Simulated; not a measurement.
Calculated with an electronic-structure code: CmSe2, relaxation

The command:

```bash
dft run input.yaml --threads 2 --pin off --max-ram 4096MiB --backend cpu --events-out ev --progress --plain --runs-dir out
```

input.yaml:

```yaml
crystal:
  lattice:
    - [4.062021, 0.046366, 0.001644]
    - [0.046366, 4.000827, 0.093994]
    - [0.003359, 0.192049, 8.400617]
  atoms:
    - { symbol: Se, position: [0.032204, 0.00027, 0.994935] }
    - { symbol: Se, position: [0.491252, 0.420009, 0.019821] }
    - { symbol: Se, position: [0.611108, 0.008439, 0.607431] }
    - { symbol: Se, position: [0.011862, 0.466756, 0.397106] }
    - { symbol: Cm, position: [0.58826, 0.976695, 0.24224] }
    - { symbol: Cm, position: [0.933776, 0.513134, 0.733567] }
kpoints:
  mp_grid: { grid: [5, 5, 2], shift: [0.5, 0.0, 0.0] }
magnetization:
  spin_polarized: true
scf:
  occupations: { method: fermi_dirac }
  lower_state_search: "off"
hamiltonian:
  pseudopotentials: { kind: paw }
  xc: r2scan
basis:
  ecutwfc: 500
  fft_grid_basis: typed
relax:
  max_steps: 80
  cell: { p_target: 0.0 }
  f_tol: 0.03
output:
  forces: true
  stress: true
  eigenvalues: true
  populations: true
  elf: true
  write_potential: true
  volumetric_format: npy
  dos:
    e_range: [-12, 8]
    de: 0.05
    projected: { site_lists: { Cm: [Cm], Se: [Se] } }
  write_density: true
  bader: false
checkpoint:
  read: saved_state
```

Origin of the cell: a strained cell with displaced atoms, so it need not be a known compound.

The smearing width isn't typed, so it takes its default of 0.1 eV.

The saved state is a converged single point of the same cell. Its moments changed on the way.

Steps («new basis» is an SCF on plane waves selected anew at the same cell):

| step | ΔF (meV/atom) | max force component (eV/Å) | P (GPa) | volume (Å³) | SCF iterations | step was |
| --- | --- | --- | --- | --- | --- | --- |
| 1 | 0.0 | 4.019 | 13.05 | 136.43 | 8 | accepted |
| 2 | -365.9 | 1.261 | 2.10 | 144.11 | 11 | accepted |
| 3 | -466.0 | 0.531 | 2.34 | 140.49 | 11 | accepted |
| 4 | -483.9 | 0.069 | 0.18 | 143.51 | 11 | accepted |
| 5 | -484.0 | 0.070 | 0.03 | 143.79 | 6 | accepted |
| 6 | -484.3 | 0.007 | -0.01 | 143.87 | 7 | accepted |
| 7 | -484.6 | 0.007 | 0.01 | 143.87 | 9 | new basis |

Step 1, with forces in eV/Å:

```xyz
6
Lattice="4.062 0.046 0.002 0.046 4.001 0.094 0.003 0.192 8.401" Properties=species:S:1:pos:R:3:forces:R:3 pbc="T T T" step=1
Se    0.134    0.194    8.358   -0.094   -1.435   -0.064
Se    2.015    1.707    0.207    0.347    3.348   -2.632
Se    2.485    0.179    5.105   -3.109    0.534    0.080
Se    0.071    1.944    3.380    1.248    0.301   -2.018
Cm    2.436    3.981    2.128   -0.919   -1.875    4.019
Cm    3.819    2.237    6.212    2.527   -0.874    0.615
```

Step 2, with forces in eV/Å:

```xyz
6
Lattice="4.129 0.024 0.009 0.024 4.098 0.063 0.019 0.128 8.519" Properties=species:S:1:pos:R:3:forces:R:3 pbc="T T T" step=2
Se    0.153    0.072    8.491   -0.393   -0.717    0.180
Se    2.060    1.854    0.096    0.570    1.060   -0.577
Se    2.375    0.131    5.209   -1.261   -0.240    0.887
Se    0.136    1.977    3.299    0.591    0.198   -0.950
Cm    2.394    3.996    2.310   -0.624   -0.107    0.827
Cm    4.016    2.193    6.283    1.116   -0.194   -0.367
```

Step 3, with forces in eV/Å:

```xyz
6
Lattice="4.110 -0.004 -0.003 -0.003 4.060 0.039 -0.006 0.080 8.421" Properties=species:S:1:pos:R:3:forces:R:3 pbc="T T T" step=3
Se    0.115   -0.001    8.407   -0.140   -0.216    0.085
Se    2.123    1.902    0.021    0.216    0.363   -0.131
Se    2.221    0.004    5.277   -0.531   -0.047    0.193
Se    0.108    1.978    3.157    0.288    0.000   -0.312
Cm    2.241    3.982    2.343   -0.323   -0.006   -0.128
Cm    4.132    2.049    6.104    0.490   -0.094    0.293
```

Step 4, with forces in eV/Å:

```xyz
6
Lattice="4.128 -0.002 -0.003 -0.002 4.123 0.002 -0.006 0.004 8.433" Properties=species:S:1:pos:R:3:forces:R:3 pbc="T T T" step=4
Se    0.109   -0.076    8.426    0.003    0.001    0.013
Se    2.178    1.980   -0.007    0.001    0.004   -0.014
Se    2.176   -0.076    5.310   -0.001   -0.004    0.067
Se    0.115    1.983    3.109   -0.005    0.003   -0.069
Cm    2.178    4.043    2.300   -0.004   -0.001    0.033
Cm    4.236    1.985    6.117    0.005   -0.004   -0.029
```

Step 5, with forces in eV/Å:

```xyz
6
Lattice="4.118 -0.002 -0.002 -0.002 4.136 0.001 -0.004 0.003 8.443" Properties=species:S:1:pos:R:3:forces:R:3 pbc="T T T" step=5
Se    0.111   -0.077    8.429    0.003    0.000    0.066
Se    2.173    1.987    0.000    0.000    0.005   -0.070
Se    2.172   -0.077    5.319   -0.003   -0.003    0.048
Se    0.115    1.990    3.110   -0.003    0.002   -0.050
Cm    2.173    4.057    2.304   -0.001   -0.002    0.016
Cm    4.228    1.990    6.124    0.005   -0.002   -0.010
```

Step 7, with forces in eV/Å:

```xyz
6
Lattice="4.116 0.000 0.000 0.000 4.126 0.001 0.000 0.000 8.470" Properties=species:S:1:pos:R:3:forces:R:3 pbc="T T T" step=7
Se    0.115   -0.079    8.464    0.000    0.000    0.007
Se    2.173    1.984   -0.007    0.000    0.001   -0.007
Se    2.174   -0.079    5.342   -0.001    0.001    0.004
Se    0.115    1.985    3.115    0.001    0.000   -0.005
Cm    2.173    4.048    2.312    0.000    0.000   -0.003
Cm    4.231    1.984    6.145    0.001    0.000    0.004
```

* Free energy lowered by: 484.6 meV/atom
* Volume change: 5.45 %
* Final pressure: 0.01 GPa
* Relaxation steps listed: 7
* Site moments at the end (small spheres, which read low): Cm5 +6.8, Cm6 +6.8 μB
* Total moment: 13.86 μB

Caveats: f shells without a U or exact exchange are poorly placed; no spin-orbit coupling, though heavy elements are present; the k mesh is coarse if the cell is a metal; the magnetic state was chosen at the start cell and may not be the lowest after relaxing; the program can leave such a cell on a higher state.

Time: 4.2 min on 2 threads of Intel(R) Xeon(R) 6975P-C (Granite Rapids) (shared host), peak memory 0.99 GiB, from a saved density.
